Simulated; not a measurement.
A comparison from first-principles data. The figure of merit zT = S²σT/(κ_e + κ_L) asks for a large power factor and a small lattice thermal conductivity.

The yardstick is Si. p-type doping of 1e19 cm⁻³, T = 300 K, cubic crystals. Assumed for all rows: τ = 20 fs, κ_L = 5 times the amorphous limit, Lorenz number 2.0×10⁻⁸ WΩ/K².

Methods, by column: gap, Seebeck coefficient, power factor at 10 fs: PBEsol with spin–orbit coupling, rigid bands, constant relaxation time, 300 K; summed sound speed, volume per atom: r²SCAN, elastic tensor and relaxed cell. Band-transport values of all rows: cell and atoms relaxed with PBEsol.

Runs started from generated or typed cells of the structure named: GaAs (for some of its values); ZnSe (for some of its values); CdTe (for some of its values); CdSe (for some of its values); Si (for some of its values). Spin–orbit coupling is left out unless named.

| crystal | E_g (eV) | S (μV/K) | power factor at 10 fs (μW/(cm·K²)) | v_l + 2v_t (km/s) | V (Å³/atom) |
|---|---|---|---|---|---|
| GaAs (zinc blende) | 0.32 | 241 | 3.90 | 11.1 | 22.74 |
| ZnSe (zinc blende) | 1.11 | 297 | 3.74 | 9.3 | 22.73 |
| CdTe (zinc blende) | 0.38 | 265 | 3.63 | 6.4 | 35.25 |
| CdSe (zinc blende) | 0.36 | 305 | 3.41 | 6.9 | 28.84 |
| Si (diamond type), reference | 0.45 | 316 | 7.96 | 19.9 | 20.17 |

Model: power factor = value at 10 fs × τ/10 fs; σ = power factor/S²; κ = 5 × 0.5567 (v_l + 2v_t)/V^(2/3) + LσT, with LσT = 6.0×10⁻⁴ σ; zT = 0.03 × power factor/κ in these units.

Q: From the table, find power factor, σ, κ and zT for ZnSe.

A: 
- power factor: 3.74 × 20/10 = 7.480 μW/(cm·K²)
- σ = 10⁶ × 7.480/(297)² = 84.80 S/cm
- κ = 5 × 0.5567 × 9.3/22.73^(2/3) + 6.0×10⁻⁴ × 84.80 = 3.277 W/(m·K)
- zT = 0.03 × 7.480/3.277 = 0.068

Q: Which order results for zT (highest first)?

A: The same steps for every row:

| crystal | power factor (μW/(cm·K²)) | σ (S/cm) | κ total (W/(m·K)) | zT |
|---|---|---|---|---|
| GaAs (zinc blende) | 7.800 | 134.3 | 3.930 | 0.060 |
| ZnSe (zinc blende) | 7.480 | 84.80 | 3.277 | 0.068 |
| CdTe (zinc blende) | 7.260 | 103.4 | 1.719 | 0.13 |
| CdSe (zinc blende) | 6.820 | 73.31 | 2.086 | 0.098 |
| Si (diamond type), reference | 15.92 | 159.4 | 7.571 | 0.063 |

By zT (highest first): CdTe (0.13 ± 0.023), CdSe (0.098 ± 0.018), ZnSe (0.068 ± 0.012) ≈ Si (0.063 ± 0.011) ≈ GaAs (0.060 ± 0.011). The ± follows from allowances picked for this note (Seebeck coefficient 5 %, power factor at 10 fs 15 %, summed sound speed 3 %, volume per atom 1 %, 10 % for the model), carried to first order and added in quadrature; ≈ joins neighbours closer than their two ± added in quadrature. On this figure 2 of 4 candidates do clearly better than the reference.

τ and κ_L are assumptions, so zT ranks band structures and softness and predicts no measured value: such a κ_L supposes heavy alloying or nanostructuring, and stiff single crystals conduct many times more. Whether the doping can be reached is untested. Where several phases of a formula are at hand, those over 0.1 eV/atom above the lowest were not drawn (by r²SCAN where it compared them, else by the largest value; a layered or molecular lowest phase counts only with a dispersion term); other phases could lie lower still. Rows were sampled with a lean to familiar crystals, related or not, whatever their agreement with measurement; tables with many equal figures were not kept. Limits of the draw: cubic crystals, gap of 0.15 to 3.5 eV, |S| over 40 μV/K, heavy elements only with spin–orbit coupling; no unfamiliar magnets, and cubic perovskites only if shown or known to be stable. As a rule kept out of such tables: 4f compounds, open-shell compounds run without a Hubbard term, cells found unstable in the tests at hand, cells close to a higher symmetry, and runs set to a pressure or over 12 % in volume from the crystal's fullest run.
